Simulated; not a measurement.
An input:

Input:
```yaml
crystal:
  lattice:
    - [0.0, 4.9395885659, 4.9395885659]
    - [4.9395885659, 0.0, 4.9395885659]
    - [4.9395885659, 4.9395885659, 0.0]
  atoms:
    - { symbol: Zn, position: [0.25, 0.25, 0.25], spin: 0.03 }
    - { symbol: Zn, position: [0.0, 0.0, 0.0], spin: 0.03 }
    - { symbol: Cr, position: [0.625, 0.625, 0.625], spin: 3.01 }
    - { symbol: Cr, position: [0.125, 0.625, 0.625], spin: 3.01 }
    - { symbol: Cr, position: [0.625, 0.625, 0.125], spin: 3.01 }
    - { symbol: Cr, position: [0.625, 0.125, 0.625], spin: 3.01 }
    - { symbol: S, position: [0.3852601543, 0.3852601543, 0.3852601543], spin: -0.04 }
    - { symbol: S, position: [0.4057804628, 0.8647398457, 0.8647398457], spin: -0.04 }
    - { symbol: S, position: [0.3852601543, 0.3852601543, 0.8442195372], spin: -0.04 }
    - { symbol: S, position: [0.8647398457, 0.4057804628, 0.8647398457], spin: -0.04 }
    - { symbol: S, position: [0.8442195372, 0.3852601543, 0.3852601543], spin: -0.04 }
    - { symbol: S, position: [0.8647398457, 0.8647398457, 0.8647398457], spin: -0.04 }
    - { symbol: S, position: [0.3852601543, 0.8442195372, 0.3852601543], spin: -0.04 }
    - { symbol: S, position: [0.8647398457, 0.8647398457, 0.4057804628], spin: -0.04 }
kpoints:
  mp_grid: { grid: [7, 7, 7] }
  band_path:
    path:
      - [[0.0, 0.0, 0.0], [0.5, 0.0, 0.5], [0.625, 0.25, 0.625]]  # Γ-X-U
      - [[0.375, 0.375, 0.75], [0.0, 0.0, 0.0], [0.5, 0.5, 0.5], [0.5, 0.25, 0.75], [0.5, 0.0, 0.5]]  # K-Γ-L-W-X
    npoints: 10
basis: { xc_grid: 2 }
hamiltonian:
  xc: pbesol
  pseudopotentials: { kind: paw }
magnetization: { spin_polarized: true }
scf:
  n_extra_bands: 35
  convergence: { dr2_threshold: 0.0000000001 }
  occupations: { method: gaussian, width: 0.05 }
checkpoint: { write: metal.run }
output:
  forces: true
  stress: true
  eigenvalues: true
  cutoff_correction: 700 eV
  dos:
    e_range: [-15.0, 12.0]
    de: 0.05
    nscf_kmesh: { grid: [11, 11, 11] }
    projected: { site_lists: { cell: [Cr, S, Zn] } }
```

Problem. How many symmetry operations and irreducible k-points will the run report?

Solution. 48 operations, 20 of 343 k-points.

Problem. With a cutoff of 420 eV, how many plane waves at Γ?

Solution. 4693.

It took about 8 core-minutes (a rough figure) on shared server cores.

Space group Fd-3m (spinel). The workflow started from an entry of the Crystallography Open Database (COD). Its standing as an ambient phase is unchecked. Symmetry was held in the PBEsol relaxation; its stability against distortions is not shown here. Magnetic state: ferromagnetic, chosen from 2 collinear starts compared on coarse meshes (ties went to the first, and starts can fall back to one state), not a proven ground state. No Hubbard U is applied. This run finds no gap, but semilocal functionals without U, or a wrong spin order, can close one: the antiferromagnetic start, slightly higher in energy, has a gap of 0.62 eV on its mesh.

Potentials: the later of the program's two PAW sets.

The program is a plane-wave DFT code.
